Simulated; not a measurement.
**CsTlF4: do the settings matter for the field gradients?**

Cell: a computed structure from the Materials Project (it need not be an observed phase), atoms as given.

```cif
data_structure
_symmetry_space_group_name_H-M 'P 1'
_symmetry_Int_Tables_number 1
_cell_length_a 6.5644
_cell_length_b 8.4582
_cell_length_c 8.5416
_cell_angle_alpha 90.000
_cell_angle_beta 90.000
_cell_angle_gamma 90.000
_cell_volume 474.26
loop_
_atom_site_label
_atom_site_type_symbol
_atom_site_fract_x
_atom_site_fract_y
_atom_site_fract_z
_atom_site_occupancy
Cs1 Cs 0.48342 0.80223 0.25000 1
Cs2 Cs 0.51658 0.19777 0.75000 1
Cs3 Cs 0.51658 0.30223 0.25000 1
Cs4 Cs 0.48342 0.69777 0.75000 1
Tl5 Tl 0.00000 0.00000 0.50000 1
Tl6 Tl 0.00000 0.00000 0.00000 1
Tl7 Tl 0.00000 0.50000 0.50000 1
Tl8 Tl 0.00000 0.50000 0.00000 1
F9 F 0.70552 0.93242 0.55633 1
F10 F 0.29448 0.06758 0.05633 1
F11 F 0.29448 0.43242 0.55633 1
F12 F 0.70552 0.56758 0.05633 1
F13 F 0.90248 0.97982 0.25000 1
F14 F 0.09752 0.02018 0.75000 1
F15 F 0.09752 0.47982 0.25000 1
F16 F 0.90248 0.52018 0.75000 1
F17 F 0.88206 0.25000 0.50000 1
F18 F 0.11794 0.75000 0.00000 1
F19 F 0.11794 0.75000 0.50000 1
F20 F 0.88206 0.25000 0.00000 1
F21 F 0.70552 0.56758 0.44367 1
F22 F 0.29448 0.43242 0.94367 1
F23 F 0.29448 0.06758 0.44367 1
F24 F 0.70552 0.93242 0.94367 1
```

Atoms are numbered from 1 in the order listed; like atoms form one site, named after its first atom.

Reference run. Method: Kohn–Sham DFT, PBE, plane waves and PAW, scalar-relativistic, 420 eV cutoff, Γ-centred 3×3×3 k-points, Fermi–Dirac smearing 0.02 eV.

(1) The input is changed as follows: `scf.convergence.dr2_threshold`: not typed → 1e-08. What happens to V_zz (10²¹ V/m²) and η?

Results:

(1) 

```csv
site,atom,V_zz reference,η reference,V_zz changed,η changed
Cs,1,5.46,0.54,5.46,0.54
Tl,5,-25.5,0.11,-25.5,0.11
F9,9,15.01,0.03,15.01,0.03
F13,13,11.96,0.23,11.96,0.23
F17,17,11.11,0.29,11.11,0.29
```

All printed values agree. SCF iterations: 8 and 9. New warnings: stress scf threshold loose.

On the reference run: The largest force is 0.3 eV/Å, so the atoms aren't at the calculated equilibrium and relaxing them would move these values. Spin–orbit coupling is left out, which by the program's warning shifts gradients at and beside heavy atoms such as Tl by some per cent, and by up to a factor of two.

Of two timed runs behind this (inputs of 24 atoms), the shorter took 41 s of wall time and the longer 43 s, on one thread of Arm Neoverse V2. Launch command: `dft run input.yaml --threads 1 --pin off --max-ram 2560MiB --backend cpu --events-out ev --progress --plain --runs-dir out`. The hosts were shared, so the times are rough. The program was a development build.
